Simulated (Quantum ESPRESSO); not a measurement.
# PSiF3O3: finding a planted mistake in a log

Computed values, not a measurement. The program is pw.x of Quantum ESPRESSO 7.5 (plane-wave density functional theory). The cell is made up: 8 atoms on a quartz lattice with one site empty, with randomly drawn elements, strain and displacements, not relaxed. PseudoDojo standard norm-conserving files (v0.5 for PBE, v0.4.1 for LDA and PBEsol) set the functional; there is no spin polarisation, spin-orbit coupling or dispersion term, and the masses in the input are unused placeholders.

Intended input:

```
&control calculation='scf', pseudo_dir='./dojo.nc.sr.pbe.v0_5.standard.upf', outdir='./o', disk_io='medium', tprnfor=.true., tstress=.true. /
&system ibrav=0, nat=8, ntyp=4, nbnd=30, ecutwfc=84.00895049, nosym=.true., tot_charge=0,
 occupations='smearing', smearing='fd', degauss=0.0018374661
/
&electrons conv_thr=7.350e-09, electron_maxstep=60, /
ATOMIC_SPECIES
F 1.0 F.upf
O 1.0 O.upf
P 1.0 P.upf
Si 1.0 Si.upf
CELL_PARAMETERS angstrom
5.0093 -0.0451 -0.0643
-2.5437 4.3331 0.0456
-0.0709 0.0171 5.6745
ATOMIC_POSITIONS angstrom
P 2.4067 0.0043 3.6628
Si -1.2155 1.9904 1.899
F 1.2924 1.2891 4.4731
O 3.2388 0.6247 2.5656
F 2.8325 2.4702 0.6252
F 0.2391 1.8105 1.1826
O -1.0998 3.1451 3.0929
O 0.6981 3.6682 4.975
K_POINTS automatic
5 5 4 1 1 1
```

The log is shortened where brackets say so; the opening notice, blank lines, dates and the lines on written files are dropped, and the path of the files is cut. It prints rydbergs, bohrs and kilobars, and counts compression as positive stress. Where no state is partly filled, the Fermi energy that it prints is only some level between the filled and the empty states on the mesh, and need not lie in the true gap.

Log of the intended run:

```
     Program PWSCF v.7.5
     Parallel version (MPI & OpenMP), running on       1 processor cores
     Number of MPI processes:                 1
     Threads/MPI process:                     1
     [start-up lines left out]
     bravais-lattice index     =            0
     lattice parameter (alat)  =       9.4674  a.u.
     unit-cell volume          =     826.6565 (a.u.)^3
     number of atoms/cell      =            8
     number of atomic types    =            4
     number of electrons       =        48.00
     number of Kohn-Sham states=           30
     kinetic-energy cutoff     =      84.0090  Ry
     charge density cutoff     =     336.0358  Ry
     scf convergence threshold =      7.3E-09
     mixing beta               =       0.7000
     number of iterations used =            8  plain     mixing
     Exchange-correlation= PBE
                           (   1   4   3   4   0   0   0)
     [axes and pseudopotential details left out]
   Cartesian axes
     site n.     atom                  positions (alat units)
         1        P      tau(   1) = (   0.4803873   0.0008583   0.7311101  )
         2        Si     tau(   2) = (  -0.2426189   0.3972921   0.3790483  )
         3        F      tau(   3) = (   0.2579684   0.2573097   0.8928494  )
         4        O      tau(   4) = (   0.6464779   0.1246927   0.5121044  )
         5        F      tau(   5) = (   0.5653788   0.4930622   0.1247925  )
         6        F      tau(   6) = (   0.0477254   0.3613833   0.2360519  )
         7        O      tau(   7) = (  -0.2195247   0.6277750   0.6173557  )
         8        O      tau(   8) = (   0.1393437   0.7321880   0.9930307  )
     number of k points=    50  Fermi-Dirac smearing, width (Ry)=  0.0018
                       cart. coord. in units 2pi/alat
        k(    1) = (   0.1030135   0.1749233   0.1111203), wk =   0.0400000
        k(    2) = (   0.1058412   0.1742601   0.3318782), wk =   0.0400000
     [further k points left out]
     Dense  grid:    86037 G-vectors     FFT dimensions: (  60,  60,  64)
     Estimated max dynamical RAM per process >     108.88 MB
     Initial potential from superposition of free atoms
     starting charge      47.9992, renormalised to      48.0000
     Starting wfcs are   32 randomized atomic wfcs
     total cpu time spent up to now is       10.4 secs
     per-process dynamical memory:    85.5 Mb
     Self-consistent Calculation
     iteration #  1     ecut=    84.01 Ry     beta= 0.70
     Davidson diagonalization with overlap
     ethr =  1.00E-02,  avg # of iterations =  3.0
     total cpu time spent up to now is       43.1 secs
     total energy              =    -268.98051444 Ry
     estimated scf accuracy    <       1.73814535 Ry
     iteration #  2     ecut=    84.01 Ry     beta= 0.70
     Davidson diagonalization with overlap
     ethr =  3.62E-03,  avg # of iterations =  3.0
     total cpu time spent up to now is       81.6 secs
     total energy              =    -268.88479359 Ry
     estimated scf accuracy    <       4.00133001 Ry
     [iterations 3 to 10 left out]
     iteration # 11     ecut=    84.01 Ry     beta= 0.70
     Davidson diagonalization with overlap
     ethr =  7.51E-10,  avg # of iterations =  2.6
     total cpu time spent up to now is      359.4 secs
     total energy              =    -269.78563534 Ry
     estimated scf accuracy    <       0.00000015 Ry
     iteration # 12     ecut=    84.01 Ry     beta= 0.70
     Davidson diagonalization with overlap
     ethr =  3.13E-10,  avg # of iterations =  2.0
     total cpu time spent up to now is      378.0 secs
     End of self-consistent calculation
     [lines on levels left out]
     the Fermi energy is     2.8003 ev
!    total energy              =    -269.78563535 Ry
     estimated scf accuracy    <          5.3E-09 Ry
     smearing contrib. (-TS)   =       0.00000000 Ry
     internal energy E=F+TS    =    -269.78563535 Ry
     The total energy is F=E-TS. E is the sum of the following terms:
     one-electron contribution =    -153.05133053 Ry
     hartree contribution      =      99.60413506 Ry
     xc contribution           =     -65.44732239 Ry
     ewald contribution        =    -150.89111748 Ry
     convergence has been achieved in  12 iterations
     Forces acting on atoms (cartesian axes, Ry/au):
     atom    1 type  3   force =    -0.01943102   -0.14939282    0.36376758
     atom    2 type  4   force =     0.04905703    0.10970928   -0.11178740
     atom    3 type  1   force =     0.08716569   -0.12193993   -0.12083012
     atom    4 type  2   force =     0.00744696    0.01078122   -0.05729867
     atom    5 type  1   force =     0.04479578   -0.02948799    0.07775734
     atom    6 type  1   force =    -0.06808154   -0.01715458    0.06072563
     atom    7 type  2   force =     0.02462881    0.06254522   -0.01041963
     atom    8 type  2   force =    -0.12558171    0.13493961   -0.20191474
     Total force =     0.565154     Total SCF correction =     0.000195
     Computing stress (Cartesian axis) and pressure
          total   stress  (Ry/bohr**3)                   (kbar)     P=     -100.89
  -0.00064529   0.00042673  -0.00030246          -94.92       62.77      -44.49
   0.00042673  -0.00051397  -0.00017963           62.77      -75.61      -26.42
  -0.00030246  -0.00017963  -0.00089828          -44.49      -26.42     -132.14
     init_run     :     10.09s CPU     10.28s WALL (       1 calls)
     electrons    :    364.18s CPU    367.66s WALL (       1 calls)
     forces       :      3.86s CPU      3.92s WALL (       1 calls)
     stress       :     15.07s CPU     15.16s WALL (       1 calls)
     [timing details left out]
     PWSCF        :   6m33.38s CPU   6m37.37s WALL
     JOB DONE.
```

A second run was made from an input with one planted mistake. Its log:

```
     Program PWSCF v.7.5
     Parallel version (MPI & OpenMP), running on       1 processor cores
     Number of MPI processes:                 1
     Threads/MPI process:                     1
     [start-up lines left out]
     bravais-lattice index     =            0
     lattice parameter (alat)  =       9.4674  a.u.
     unit-cell volume          =     826.6565 (a.u.)^3
     number of atoms/cell      =            8
     number of atomic types    =            4
     number of electrons       =        48.00
     number of Kohn-Sham states=           48
     kinetic-energy cutoff     =      84.0090  Ry
     charge density cutoff     =     336.0358  Ry
     scf convergence threshold =      7.3E-09
     mixing beta               =       0.7000
     number of iterations used =            8  plain     mixing
     Exchange-correlation= PBE
                           (   1   4   3   4   0   0   0)
     [axes and pseudopotential details left out]
   Cartesian axes
     site n.     atom                  positions (alat units)
         1        P      tau(   1) = (   0.4803873   0.0008583   0.7311101  )
         2        Si     tau(   2) = (  -0.2426189   0.3972921   0.3790483  )
         3        F      tau(   3) = (   0.2579684   0.2573097   0.8928494  )
         4        O      tau(   4) = (   0.6464779   0.1246927   0.5121044  )
         5        F      tau(   5) = (   0.5653788   0.4930622   0.1247925  )
         6        F      tau(   6) = (   0.0477254   0.3613833   0.2360519  )
         7        O      tau(   7) = (  -0.2195247   0.6277750   0.6173557  )
         8        O      tau(   8) = (   0.1393437   0.7321880   0.9930307  )
     number of k points=    50  Fermi-Dirac smearing, width (Ry)=  0.0551
                       cart. coord. in units 2pi/alat
        k(    1) = (   0.1030135   0.1749233   0.1111203), wk =   0.0400000
        k(    2) = (   0.1058412   0.1742601   0.3318782), wk =   0.0400000
     [further k points left out]
     Dense  grid:    86037 G-vectors     FFT dimensions: (  60,  60,  64)
     Estimated max dynamical RAM per process >     123.93 MB
     Initial potential from superposition of free atoms
     starting charge      47.9992, renormalised to      48.0000
     Starting wfcs are   32 randomized atomic wfcs +   16 random wfcs
     total cpu time spent up to now is       13.4 secs
     per-process dynamical memory:    70.0 Mb
     Self-consistent Calculation
     iteration #  1     ecut=    84.01 Ry     beta= 0.70
     Davidson diagonalization with overlap
     ethr =  1.00E-02,  avg # of iterations =  6.5
     total cpu time spent up to now is       68.1 secs
     total energy              =    -269.09707277 Ry
     estimated scf accuracy    <       1.61220654 Ry
     iteration #  2     ecut=    84.01 Ry     beta= 0.70
     Davidson diagonalization with overlap
     ethr =  3.36E-03,  avg # of iterations =  2.0
     total cpu time spent up to now is      114.6 secs
     total energy              =    -268.88326637 Ry
     estimated scf accuracy    <       4.10246562 Ry
     [iterations 3 to 10 left out]
     iteration # 11     ecut=    84.01 Ry     beta= 0.70
     Davidson diagonalization with overlap
     ethr =  5.04E-10,  avg # of iterations =  2.0
     total cpu time spent up to now is      426.0 secs
     total energy              =    -269.81402284 Ry
     estimated scf accuracy    <       0.00000002 Ry
     iteration # 12     ecut=    84.01 Ry     beta= 0.70
     Davidson diagonalization with overlap
     ethr =  4.08E-11,  avg # of iterations =  2.0
     total cpu time spent up to now is      455.5 secs
     End of self-consistent calculation
     [lines on levels left out]
     the Fermi energy is     2.9611 ev
!    total energy              =    -269.81402284 Ry
     estimated scf accuracy    <          1.2E-09 Ry
     smearing contrib. (-TS)   =      -0.09464231 Ry
     internal energy E=F+TS    =    -269.71938053 Ry
     The total energy is F=E-TS. E is the sum of the following terms:
     one-electron contribution =    -153.03171649 Ry
     hartree contribution      =      99.65301410 Ry
     xc contribution           =     -65.44956065 Ry
     ewald contribution        =    -150.89111748 Ry
     convergence has been achieved in  12 iterations
     Forces acting on atoms (cartesian axes, Ry/au):
     atom    1 type  3   force =    -0.04869811   -0.12365994    0.31446964
     atom    2 type  4   force =     0.04965545    0.10355554   -0.10367180
     atom    3 type  1   force =     0.07178306   -0.10045418   -0.09383519
     atom    4 type  2   force =     0.02644280    0.00503428   -0.06304337
     atom    5 type  1   force =     0.04337170   -0.02788634    0.07343648
     atom    6 type  1   force =    -0.06425394   -0.01531452    0.05562755
     atom    7 type  2   force =     0.02468517    0.04414194   -0.01055545
     atom    8 type  2   force =    -0.10298613    0.11458322   -0.17242786
     Total force =     0.490800     Total SCF correction =     0.000088
     Computing stress (Cartesian axis) and pressure
          total   stress  (Ry/bohr**3)                   (kbar)     P=      -74.89
  -0.00049827   0.00039593  -0.00032839          -73.30       58.24      -48.31
   0.00039593  -0.00032880  -0.00014517           58.24      -48.37      -21.36
  -0.00032839  -0.00014517  -0.00070028          -48.31      -21.36     -103.02
     init_run     :     12.34s CPU     13.21s WALL (       1 calls)
     electrons    :    431.69s CPU    442.21s WALL (       1 calls)
     forces       :      5.87s CPU      5.93s WALL (       1 calls)
     stress       :     18.03s CPU     18.11s WALL (       1 calls)
     [timing details left out]
     PWSCF        :   7m48.15s CPU   7m59.85s WALL
     JOB DONE.
```

Question: what was wrong in the second input?

Answer: the smearing is too wide. The input lines that differ, file-writing options aside:

```
- &system ibrav=0, nat=8, ntyp=4, nbnd=30, ecutwfc=84.00895049, nosym=.true., tot_charge=0,
+ &system ibrav=0, nat=8, ntyp=4, nbnd=48, ecutwfc=84.00895049, nosym=.true., tot_charge=0,
-  occupations='smearing', smearing='fd', degauss=0.0018374661
+  occupations='smearing', smearing='fd', degauss=0.0551239833
```

|  | intended run | run with the mistake |
| --- | --- | --- |
| free energy (eV) | -3670.621 | -3671.007 |
| smearing term -TS (eV) | 0.0000 | -1.2877 |
| pressure (GPa) | -10.09 | -7.49 |
| largest force component (eV/Å) | 9.353 | 8.085 |
| largest change of a force component (eV/Å) |  | 1.268 |
| iterations | 12 | 12 |

For scale, a rerun of the intended cell at a cutoff of 1437 eV and k mesh 7 x 7 x 6 moved values by no more than 0.003 eV in energy, 0.02 GPa in stress and 0.002 eV/Å in force. The number of bands, nbnd, was set by rule from the electron count and the smearing, so it follows the mistake.